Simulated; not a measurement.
## Computed properties of Co

Co:
```
CELL_PARAMETERS angstrom
      2.47225     0.00000     0.00000
     -1.23612     2.14103     0.00000
      0.00000     0.00000     8.07281
ATOMIC_POSITIONS crystal
  Co 0.00000 0.00000 0.00000
  Co 0.00000 0.00000 0.50000
  Co 0.33333 0.66667 0.25000
  Co 0.66667 0.33333 0.75000
```
The run started spin-polarised and ended ferromagnetic.

Space group P6_3/mmc (No. 194), dhcp (α-La type); conventional cell a = b = 2.472 Å, c = 8.073 Å, α = β = 90.00°, γ = 120.00°.

Method: DFT-r²SCAN with PAW potentials. The cell and atoms are relaxed at this level. Other levels are named where they apply.

### Cell and energy

| Quantity | Value |
|---|---|
| Volume per atom | 10.68 Å³ |
| Density | 9.16 g/cm³ |

### Electronic structure

| Quantity | Result |
|---|---|
| Electronic character | metallic (no gap) |
| Density of states at the Fermi level | 0.62 states/eV per atom (mean over ±0.08 eV) |

### Magnetism

| Quantity | Value |
|---|---|
| Magnetic order | ferromagnetic |
| Net moment | 1.78 μB per atom |

### Mechanics

| Item | Value |
|---|---|
| Bulk modulus (Birch–Murnaghan fit) | 217 GPa |
| Pressure derivative B′ | 5.1 |

The first step of the workflow began from a Materials Project structure, measured or hypothetical. Its sites differ from those of the usual phase in this space group: another stacking or structure type. The r²SCAN relaxation kept the symmetry of its start; its stability against distortions is not shown here. Spin order of the final state: ferromagnetic, chosen from 5 collinear starts compared on coarse meshes (ties went to the first, and starts can fall back to one state), not a proven ground state. Other orbital occupations within this spin state were not tried. For itinerant 3d metals, meta-GGAs of the SCAN family and hybrids are commonly reported to give too large moments. Axis ratios of metals converge slowly with the k-mesh, so a and c are less sure than the volume.

Potentials: the earlier of the program's two PAW sets. The files were generated under PBE; for other functionals the program regenerates the frozen cores, and for LDA and PBEsol the local potential too.
